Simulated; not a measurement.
Input:

Input:
```yaml
crystal:
  lattice:
    - [5.9987557327, 0.0, 0.0]
    - [0.0, 5.9987557327, 0.0]
    - [0.0, 0.0, 5.9987557327]
  atoms:
    - { symbol: Cs, position: [0.0, 0.0, 0.0] }
    - { symbol: Pb, position: [0.5, 0.5, 0.5] }
    - { symbol: Br, position: [0.0, 0.5, 0.5] }
    - { symbol: Br, position: [0.5, 0.5, 0.0] }
    - { symbol: Br, position: [0.5, 0.0, 0.5] }
kpoints:
  mp_grid: { grid: [5, 5, 5] }
  band_path:
    path:
      - [[0.0, 0.0, 0.0], [0.0, 0.5, 0.0], [0.5, 0.5, 0.0], [0.0, 0.0, 0.0], [0.5, 0.5, 0.5], [0.0, 0.5, 0.0]]  # Γ-X-M-Γ-R-X
      - [[0.5, 0.5, 0.5], [0.5, 0.5, 0.0]]  # R-M
      - [VBM, CBM]
    npoints: 18
basis: { xc_grid: 2 }
hamiltonian:
  xc: pbe
  pseudopotentials: { kind: paw }
scf:
  n_extra_bands: 10
  convergence: { dr2_threshold: 0.0000000001 }
  occupations: { method: fixed }
checkpoint: { write: static.run }
output:
  forces: true
  stress: true
  eigenvalues: true
  cutoff_correction: 700 eV
  dos:
    e_range: [-15.0, 12.0]
    de: 0.05
    nscf_kmesh: { grid: [7, 7, 7] }
    projected: { site_lists: { cell: [Br, Cs, Pb] } }
```

Output (shortened):

```
Pseudopotential: Cs, paw, valence charge 9
Pseudopotential: Pb, paw, valence charge 14
Pseudopotential: Br, paw, valence charge 7
Functional definition: PBE
Crystal: 5 atoms, lattice volume = 215.866 Å³
Basis set: ecut = 420 eV, 4169 PW (Γ), exchange–correlation on 90×90×90 points (8 copies of the dense FFT grid, shifted against one another)
Bands: 32, of which v1, the nominal top of the filled ones, is band 22 counted from 1 (21 counted from 0)
Symmetry: 48 space group operations
Space group: Pm-3m (ITA 221), of the structure as read, at distance tolerance 6.0e-5 Å
k-points: 10 of 125
SCF iter   1: F=—  HF=-25933.285212 eV  |F-HF|=—  |Δ(HF+E_count)|=         —  Δρ=5.55e-4  dr2=5.45e-4  ethr=1.77e-3  ⟨swp⟩=5.1  Hψ=1321  notcnv=0  defer=62
preconditioner: auto → Resta (q_TF=auto, 2.093 Å⁻¹)
SCF iter   2: F=—  HF=-25933.285004 eV  |F-HF|=—  |Δ(HF+E_count)|=   2.07e-4  Δρ=2.01e-4  dr2=9.23e-5  ethr=1.24e-6  ⟨swp⟩=3.1  Hψ=833  notcnv=0  defer=78
SCF iter   3: F=—  HF=-25933.285116 eV  |F-HF|=—  |Δ(HF+E_count)|=   1.11e-4  Δρ=1.05e-4  dr2=2.96e-5  ethr=2.10e-7  ⟨swp⟩=2.0  Hψ=497  notcnv=0  defer=78
SCF iter   4: F=—  HF=-25933.285180 eV  |F-HF|=—  |Δ(HF+E_count)|=   6.46e-5  Δρ=2.06e-5  dr2=1.41e-6  ethr=6.73e-8  ⟨swp⟩=2.4  Hψ=484  notcnv=0  defer=76
SCF iter   5: F=—  HF=-25933.285137 eV  |F-HF|=—  |Δ(HF+E_count)|=   4.30e-5  Δρ=7.80e-6  dr2=1.53e-7  ethr=3.21e-9  ⟨swp⟩=2.2  Hψ=458  notcnv=0  defer=51
SCF iter   6: F=—  HF=-25933.285138 eV  |F-HF|=—  |Δ(HF+E_count)|=   1.60e-7  Δρ=1.49e-6  dr2=6.82e-9  ethr=3.47e-10  ⟨swp⟩=2.0  Hψ=494  notcnv=0  defer=51
SCF iter   7: F=—  HF=-25933.285138 eV  |F-HF|=—  |Δ(HF+E_count)|=   1.29e-8  Δρ=4.25e-7  dr2=3.66e-10  ethr=1.55e-11  ⟨swp⟩=2.0  Hψ=461  notcnv=0  defer=51
SCF iter   8: F=-25933.285138 eV  HF=-25933.285138 eV  |F-HF|=3.64e-12  |Δ(HF+E_count)|=  3.27e-10  Δρ=1.04e-7  dr2=2.29e-11  ethr=1.00e-12  ⟨swp⟩=15.0  Hψ=2321  notcnv=0
SCF 1 converged in 8 iterations: F = -25933.285138 eV  dr2 = 2.29e-11
NSCF: frozen V_eff on 20 k-points
NSCF: frozen V_eff on 20 k-points
NSCF: frozen V_eff on 20 k-points
NSCF: frozen V_eff on 1 k-points
NSCF: frozen V_eff on 3 k-points
NSCF: frozen V_eff on 3 k-points
NSCF: frozen V_eff on 3 k-points
NSCF: frozen V_eff on 3 k-points
NSCF: frozen V_eff on 3 k-points
NSCF: frozen V_eff on 129 k-points
NSCF: frozen V_eff on 20 k-points
SCF converged after 8 iterations
Free energy (F): -25933.285138 eV
Harris-Foulkes:  -25933.285138 eV  (|F-HF|=3.64e-12)
Internal energy: -25933.285138 eV  (E = F + TS)
E sigma→0 (E₀):  -25933.285138 eV
Estimated correction to a cutoff of 700 eV: -0.003127 eV
Fermi energy:    2.417684 eV
--- Per-component energies (eV) ---
  E_band       = -263.525342
  E_kinetic    = 827.427701
  E_local      = -2731.793810  (includes V_loc(G=0)·N_el)
  E_nonlocal   = 590.773029
  E_hartree    = 1002.376233
  E_xc         = -1188.680062
  E_vxc        = -569.288691  (∫ρ·V_xc dr)
  E_paw        = -22209.424224  (= ΣΔE_a)
  E_vpaw       = -385.396258  (= ΣTr[D̂ρ^β])
  E_aug_tail   = 0.000046  (compensation charges beyond the density's cutoff)
  E_ewald      = -2223.964050
  E_smearing   =  0.000000  (= −TS)
  E_closure    = 0.000000  (closes the sum)
  Σ components = -25933.285138   (vs F -25933.285138, Δ=0.00e0)
  [band-id]    e_kinetic+e_local+e_nonlocal+2·e_hartree+e_vxc+e_vpaw+e_augmentation_tail = -263.525518   (vs E_band -263.525342, Δ=-1.76e-4)
--- Forces (eV/Å), atoms counted from 1 ---
  atom   1  Cs     0.00000000     0.00000000     0.00000000
  atom   2  Pb     0.00000000     0.00000000     0.00000000
  atom   3  Br     0.00000000     0.00000000     0.00000000
  atom   4  Br     0.00000000     0.00000000     0.00000000
  atom   5  Br     0.00000000     0.00000000     0.00000000
  max |Σ_I F_I| component: 0.0 eV/Å
--- Stress (GPa, compression-positive) ---
        0.000687       0.000000       0.000000
        0.000000       0.000687       0.000000
        0.000000       0.000000       0.000687
  P = ⅓ Tr σ = 0.0007 GPa (0.007 kbar)
--- Band table (eV; the first three rows and the last of 10) ---
  k-point 0: bands = ["-18.2688", "-13.6904", "-13.6904", "-13.5806", "-13.5806", "-13.5806", "-11.3459", "-10.7751", "-10.7751", "-5.0526", "-5.0526", "-5.0526", "-3.8573", "-0.8293", "-0.8293", "-0.8293", "1.2015", "1.2015", "1.2015", "1.2911", "1.2911", …
  k-point 1: bands = ["-18.2685", "-13.6904", "-13.6755", "-13.5809", "-13.5809", "-13.5806", "-11.3089", "-10.8385", "-10.7747", "-5.0507", "-5.0497", "-5.0497", "-4.1177", "-0.7998", "-0.7998", "-0.2397", "1.1612", "1.1612", "1.1631", "1.2563", "1.2563", …
  k-point 2: bands = ["-18.2681", "-13.6904", "-13.6511", "-13.5812", "-13.5812", "-13.5806", "-11.2087", "-10.9821", "-10.7739", "-5.0476", "-5.0450", "-5.0450", "-4.4334", "-0.7489", "-0.7489", "0.5350", "1.0809", "1.0809", "1.1033", "1.2136", "1.2136", …
  k-point 9: bands = ["-18.2671", "-13.6290", "-13.6290", "-13.5819", "-13.5819", "-13.5818", "-11.0570", "-10.9988", "-10.9988", "-5.4034", "-5.0736", "-5.0736", "-5.0678", "0.5229", "0.5764", "0.5764", "0.8013", "0.8013", "1.5513", "1.5513", "1.5869", …
```

Cost: very roughly 60 core-seconds on shared cores.

The printed Fermi energy (2.42 eV) is the highest filled level on the 5×5×5 mesh. That mesh misses R, where both band edges lie; on the band path the valence maximum is at 2.95 eV.

This is a known high-temperature phase of the composition, computed here at zero pressure and temperature. The PBE relaxation kept the symmetry of its start; its stability against distortions is not shown here. Scalar-relativistic: spin–orbit coupling is off unless named, which matters more the heavier the elements.

Potentials: the later of the program's two PAW sets.

The program is a plane-wave DFT code.
